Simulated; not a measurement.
Molecular dynamics on a 1×1×1 supercell (3 atoms) of BeI2 (fluorite), relaxed with r2SCAN. Forces come from r2SCAN: Langevin thermostat and barostat (NPT), 300 K, steps of 1 fs. Computed, non-magnetic; the trajectory is short and the cell small, so nothing here is a converged average. The structure comes from a prototype and may be hypothetical.

```yaml
crystal:
  lattice:
    - [0.0, 3.6035510872, 3.6035510872]
    - [3.6035510872, 0.0, 3.6035510872]
    - [3.6035510872, 3.6035510872, 0.0]
  atoms:
    - { symbol: Be, position: [0.0, 0.0, 0.0] }
    - { symbol: I, position: [0.25, 0.25, 0.25] }
    - { symbol: I, position: [0.75, 0.75, 0.75] }
kpoints:
  mp_grid: { grid: [4, 4, 4] }
hamiltonian:
  xc: r2scan
scf:
  occupations: { method: fermi_dirac, width: 0.026 }
md:
  ensemble: npt_langevin
  temperature: 300
  timestep: 1.0
  n_steps: 30
  initial_velocities: maxwell_boltzmann
  seed: 8232
```

Command: `dft run input.yaml --threads 4 --pin off --max-ram 3686MiB --backend cpu --events-out ev --progress --plain --runs-dir out`. Wall time 2.3 min on 4 threads of Arm Neoverse V1 (shared host); peak host memory 0.68 GiB.

Question: How do temperature and energy develop?

Answer: The temperature goes from 200 K to 939 K in 30 fs. The first value is 2/3 of the setting, since velocities are drawn without the motion of the centre of mass and T is counted over all atoms.
```csv
step,t (fs),T (K),free energy F from step 0 (meV/atom),kinetic energy (meV/atom),pressure (GPa),volume (Å³/atom),largest force (eV/Å)
0,0,200,0.0,25.9,-0.02,31.20,0.00
1,1,209,0.0,27.0,-0.02,31.20,0.02
2,2,230,-0.1,29.7,-0.01,31.20,0.04
3,3,242,-0.2,31.3,0.00,31.20,0.06
4,4,289,-0.4,37.3,0.04,31.18,0.08
5,5,295,-0.7,38.2,0.07,31.16,0.11
6,6,280,-1.1,36.2,0.09,31.13,0.13
7,7,302,-1.5,39.0,0.12,31.12,0.16
8,8,354,-2.2,45.7,0.16,31.11,0.19
9,9,384,-3.0,49.6,0.19,31.10,0.22
10,10,379,-4.1,49.0,0.20,31.10,0.26
11,11,415,-5.4,53.6,0.22,31.11,0.30
12,12,405,-6.8,52.3,0.21,31.14,0.33
13,13,395,-8.5,51.0,0.20,31.17,0.37
14,14,427,-10.4,55.2,0.19,31.21,0.41
15,15,413,-12.5,53.4,0.15,31.27,0.45
16,16,410,-14.7,53.0,0.13,31.32,0.49
17,17,426,-17.1,55.1,0.11,31.38,0.52
18,18,465,-19.8,60.0,0.10,31.44,0.56
19,19,484,-22.7,62.6,0.07,31.51,0.60
20,20,489,-25.9,63.3,0.03,31.59,0.64
21,21,520,-29.6,67.2,0.00,31.66,0.69
22,22,497,-33.5,64.2,-0.04,31.73,0.73
23,23,603,-37.9,77.9,-0.01,31.79,0.77
24,24,652,-42.8,84.3,0.01,31.84,0.81
25,25,699,-48.1,90.4,0.01,31.91,0.86
26,26,759,-53.9,98.1,0.01,31.99,0.90
27,27,775,-60.3,100.2,0.00,32.07,0.94
28,28,869,-67.5,112.4,0.05,32.12,0.98
29,29,872,-75.1,112.7,0.09,32.16,1.02
30,30,939,-83.1,121.4,0.15,32.21,1.06
```

Positions (Å) and forces (eV/Å) at step 30:
```
cell (Å): 0.000 3.642 3.642; 3.642 0.000 3.642; 3.642 3.642 0.000
Be  -0.152   0.326  -0.275    -0.447   0.749  -0.596
I    1.841   1.798   1.874     0.328  -0.368   0.213
I    5.484   5.480   5.400     0.119  -0.381   0.383
```
